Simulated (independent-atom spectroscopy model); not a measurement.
## X-ray reflectivity of MgF₂ / Ir / Ga₂O₃ / Si

Model calculation of the specular X-ray reflectivity by Parratt recursion with Névot-Croce roughness and Henke factors; no beam divergence or background; θ is the grazing angle of incidence, not 2θ. Photon energy 6930.3 eV; layers from the top.

```
layer  density (g/cm³)  thickness (nm)  roughness of its top (nm)
 MgF₂             2.95            6.36                       0.11
   Ir            20.13            26.9                       0.88
Ga₂O₃             5.58            3.61                       0.93
   Si             2.33       substrate                       0.84
```

(θ (°), log₁₀ R): (0.080, -0.01), (0.110, -0.01), (0.140, -0.01), (0.170, -0.01), (0.200, -0.02), (0.230, -0.02), (0.260, -0.02), (0.290, -0.03), (0.320, -0.03), (0.350, -0.04), (0.380, -0.05), (0.410, -0.07), (0.440, -0.09), (0.470, -0.11), (0.500, -0.14), (0.530, -0.17), (0.560, -0.22), (0.590, -0.27), (0.620, -0.35), (0.650, -0.47), (0.680, -0.68), (0.710, -0.83), (0.740, -1.04), (0.770, -1.23), (0.800, -1.23), (0.830, -1.34), (0.860, -1.60), (0.890, -1.72), (0.920, -1.65), (0.950, -1.73), (0.980, -2.02), (1.010, -2.33), (1.040, -2.25), (1.070, -2.18), (1.100, -2.36), (1.130, -2.84), (1.160, -3.40), (1.190, -3.07), (1.220, -2.90), (1.250, -2.98), (1.280, -3.28), (1.310, -3.90), (1.340, -4.46), (1.370, -3.53), (1.400, -3.19), (1.430, -3.15), (1.460, -3.38), (1.490, -3.80), (1.520, -3.64), (1.550, -3.32), (1.580, -3.25), (1.610, -3.43), (1.640, -3.76), (1.670, -3.83), (1.700, -3.63), (1.730, -3.60), (1.760, -3.77), (1.790, -4.12), (1.820, -4.32), (1.850, -4.21)

The reflectivity stays below one half from 0.62° on. Away from its ends the grid shows 7 minima deeper than 0.02 in log₁₀ R, and log₁₀ R is -4.2 at 1.85°.
